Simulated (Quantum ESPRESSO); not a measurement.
# Kohn-Sham bands of Rb2S (anti-fluorite)

```
CELL_PARAMETERS angstrom
      0.00000     3.88866     3.88866
      3.88866     0.00000     3.88866
      3.88866     3.88866     0.00000
ATOMIC_POSITIONS crystal
  Rb 0.75000 0.75000 0.75000
  Rb 0.25000 0.25000 0.25000
  S  0.00000 0.00000 0.00000
```

Structure: Materials Project mp-8041, symmetrised, not relaxed again. COD (Crystallography Open Database) has the formula in 2 space groups, this one among them (matched by group alone). Method: PBEsol plane waves in Quantum ESPRESSO 7.5 (PseudoDojo norm-conserving files, 42 Ry, spinors with spin-orbit coupling), Bloch states on a 6×6×6 mesh through Γ, Wannier90 4.0.1. Density: 8×8×8 mesh, cold smearing 0.01 Ry.

Energies are relative to the valence-band maximum; weights are on the orthonormalised atomic waves of the pseudopotential files, averaged over the group. 24 electrons a cell are treated as valence.

Question: Into which isolated groups do the bands fall, where do they lie and what are they made of?

Answer: 
```
bands  from (eV)  to (eV)  filling  weight on atomic waves
-----  ---------  -------  -------  ----------------------
1–4       -26.18   -26.06   filled              Rb 4s 97 %
5–8       -11.14   -10.68   filled    Rb 4p 92 %, S 3s 5 %
9–18      -10.35    -9.08   filled   Rb 4p 82 %, S 3s 16 %
19–24      -0.79     0.00   filled    S 3p 88 %, Rb 5s 7 %
25–26       1.92     4.05    empty    Rb 5s 41 %, S 3p 9 %
```

The Kohn-Sham gap over both meshes and the path is 1.92 eV.
